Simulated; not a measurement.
RaHg (NaTl-type structure)

Method: PBEsol, scalar-relativistic; no spin polarisation; PAW, 600 eV, 6×6×6 k-mesh, Gaussian smearing of 0.05 eV; PAW files: the program's generated set soft_2.

```
CELL_PARAMETERS angstrom
0.00000 4.15694 4.15694
4.15694 0.00000 4.15694
4.15694 4.15694 0.00000
ATOMIC_POSITIONS crystal
Ra 0.75000 0.75000 0.75000
Ra 0.50000 0.50000 0.50000
Hg 0.00000 0.00000 0.00000
Hg 0.25000 0.25000 0.25000
```

The structure was built from a prototype; whether the compound forms in it isn't claimed.

At this volume the pressure is -1.7 GPa, so the search was stopped short, and this level's equilibrium lies at a smaller volume.

The cell has space group Fd-3m (read at 0.01 Å). In it the stress is -1.67, -1.67, -1.67, 0.00, 0.00, 0.00 GPa and the largest force component 0.000 eV/Å. Each change below starts from this cell, without further relaxation. Stress is in GPa, positive in compression, in the order xx, yy, zz, yz, xz, xy; energies are counted from the cell above and are free energies with the smearing's entropy, which match forces and stress in a metal.

Task: What happens when atom 2 (Ra) is moved by 0.20 Å along x?

Result: The energy changes by 59.9 meV per cell, and the force on it along the shift is -0.604 eV/Å (−F/u = 3.02 eV/Å²). Stress: -1.62, -1.43, -1.43, 0.84, 0.00, 0.00.
| atom | Fx (eV/Å) | Fy | Fz |
| --- | --- | --- | --- |
| Ra1 | 0.471 | 0.000 | 0.000 |
| Ra2 | -0.604 | 0.000 | 0.000 |
| Hg3 | -0.052 | 0.000 | 0.000 |
| Hg4 | 0.185 | 0.000 | 0.000 |
In a harmonic crystal the energy would rise by −½F·u = ½ × 3.02 × 0.20² eV = 60.4 meV, which matches.

Task: What stress follows from an engineering strain of 1 % in zz, atoms carried along?

Result: -1.86, -1.86, -1.76, 0.00, 0.00, 0.00 GPa; the energy changes by 15.4 meV per cell.
The stress across the strain changes more than along it (C12 over C11 with clamped atoms), which a stable cubic crystal can't show: the cell is unstable or the mesh too coarse.
The change of the stress over the strain gives a clamped-atom stiffness of about 9.0 GPa for this component, a secant value that lies under the elastic constant in tension and over it in compression, by several per cent for each per cent of strain.
In a harmonic crystal the energy would rise by V(½Cε² − σ₀ε), with σ₀ the stress of the unstrained cell, = 15.4 meV, which matches.

No spin–orbit coupling, a notable omission for heavy elements.

Time and hardware: 3 timed runs behind this (PBEsol single point; inputs of 4 atoms) took 7.8 to 20 s of wall time each, on 4 threads (processor not recorded). The program was a development build.
